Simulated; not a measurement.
SrAg₄Sb₂:
```
SrAg4Sb2
1.0
    2.37504     1.37123     8.44464
   -2.37504     1.37123     8.44464
    0.00000    -2.74247     8.44464
Sr Ag Sb
1 4 2
Cartesian
  0.00000   0.00000   0.00000
  0.00000   0.00000   3.62038
  0.00000   0.00000  21.71354
  0.00000   0.00000  11.03947
  0.00000   0.00000  14.29445
  0.00000   0.00000   6.45232
  0.00000   0.00000  18.88160
```

Relaxed with r²SCAN. Special points in fractions of this cell's reciprocal vectors: Γ (0.000, 0.000, 0.000); T (0.500, 0.500, 0.500); H2 (0.816, 0.184, 0.500); H0 (0.500, -0.184, 0.184); L (0.500, 0.000, 0.000); S0 (0.342, -0.342, 0.000); S2 (0.658, 0.000, 0.342); F (0.500, 0.000, 0.500).

Q: List the band energies nearest the Fermi level at these points for plane-wave PAW r²SCAN with spin–orbit coupling.

A: In eV from the Fermi level; about four levels below and three above (degenerate sets whole), none deeper than 8.9 eV; points with the same levels are listed once.

```json
[
 {"k": "Γ", "below": "-0.65 -0.65 -0.44 -0.44", "above": "0.16 0.16 0.29 0.29"},
 {"k": "T", "below": "-0.57 -0.57 -0.36 -0.36", "above": "0.03 0.03 0.35 0.35"},
 {"k": "H2", "below": "-1.74 -1.74 -1.69 -1.69", "above": "0.19 0.19 1.97 1.97"},
 {"k": "L", "below": "-2.44 -2.44 -0.91 -0.91", "above": "1.06 1.06 1.48 1.48"},
 {"k": "S0", "below": "-1.80 -1.80 -1.67 -1.67", "above": "0.22 0.22 2.13 2.13"},
 {"k": "F", "below": "-1.10 -1.10 -0.29 -0.29", "above": "1.15 1.15 1.24 1.24"}
]
```

Space group R-3m. The workflow started from an entry of the Crystallography Open Database (COD, 295 K). Whether it is the stable phase at ambient conditions was not checked. Symmetry was held in the r²SCAN relaxation; whether a distortion lowers the energy is not shown. No spin polarisation was allowed.

Potentials: the later of the program's two PAW sets.
